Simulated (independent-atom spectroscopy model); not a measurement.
X-ray reflectivity of LiF / C / Al₂O₃

Calculated: specular X-ray reflectivity by Parratt recursion with Névot-Croce roughness and Henke factors; no beam divergence or background; θ is the grazing angle of incidence, not 2θ. Photon energy 10000 eV; layers from the top.

```tsv
layer	density (g/cm³)	thickness (nm)	roughness of its top (nm)
LiF	2.4	4.28	0.74
C	1.9	2.18	0.64
Al₂O₃	3.95	substrate	0.73
```

```tsv
θ (°)	log₁₀ R
0.1	0.00
0.15	0.00
0.2	-0.01
0.25	-1.16
0.3	-2.88
0.35	-2.92
0.4	-2.56
0.45	-2.51
0.5	-2.58
0.55	-2.73
0.6	-2.94
0.65	-3.22
0.7	-3.57
0.75	-4.06
0.8	-4.84
0.85	-6.06
0.9	-4.98
0.95	-4.65
1	-4.55
1.05	-4.56
1.1	-4.66
1.15	-4.83
1.2	-5.07
1.25	-5.40
1.3	-5.84
1.35	-6.54
1.4	-7.88
1.45	-7.00
1.5	-6.61
1.55	-6.50
1.6	-6.53
1.65	-6.65
1.7	-6.86
1.75	-7.15
1.8	-7.58
1.85	-8.25
```

The reflectivity stays below one half from 0.25° on. Away from its ends the grid shows 3 minima deeper than 0.02 in log₁₀ R, and log₁₀ R is -8.2 at 1.85°.
